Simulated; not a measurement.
# Is this TmO2 stable against decomposition?

All numbers below come from DFT PBE, scalar-relativistic, plane waves, PAW, and for the lanthanide a 4f-in-core norm-conserving potential. Settings: cutoff 690 eV, Γ-centred meshes spaced at most about 0.3 Å⁻¹, and about 0.25 Å⁻¹ or finer for metals (2π included), Gaussian smearing. No spin polarisation.

Formation energies are uncorrected and refer to the elements' standard structures at the same level (O₂ as a molecule).

All energies are static (0 K, no zero-point motion). In TmO2 P-6m2 an odd number of valence electrons (the lanthanide is held trivalent, its 4f shell in the core) allows no gap without spin; another valence of the lanthanide, a larger cell or a magnetic state could open one. A magnetic state wasn't ruled out in cells without spin, among them TmO2 P-6m2.

The competitors are the elements and 1 reference phase of this chemical system (from databases or known types: Tm2O3), relaxed at the same level; other known phases may be missing.

The candidate was reached from: MoSe2 type (P-6m2).

```
CELL_PARAMETERS angstrom
3.39812 0.00000 0.00000
-1.69906 2.94286 0.00000
0.00000 0.00000 4.41168
ATOMIC_POSITIONS crystal
Tm 0.00000 0.00000 0.00000
O 0.33333 0.66667 0.24514
O 0.33333 0.66667 0.75486
```

Q: Where does it stand against these competitors?

A: Not stable. Its formation energy is -2.459 eV/atom. The lowest competing mixture at this composition is this:

```json
{"phase": "O₂ gas", "space group": "-", "source": "element", "share of atoms": "0.1667", "ΔE_f (eV/atom)": "0.000"}
{"phase": "Tm2O3", "space group": "Ia-3 (No. 206)", "source": "Materials Project", "share of atoms": "0.8333", "ΔE_f (eV/atom)": "-3.656"}
```

The mixture lies at -3.047 eV/atom, and the candidate lies 0.59 eV/atom above it. The candidate matches no cell in the subsets of the Crystallography Open Database and the Materials Project at hand. Such a cell could exist only far from equilibrium.

The lanthanide is trivalent by construction, without f bands, f moments or other valences. The reference runs of the other elements, and any phases without the lanthanide, used 420 eV, which shifts energies against them by under 10 meV/atom. The lanthanide's reference is the lowest of its hcp, dhcp and fcc cells.
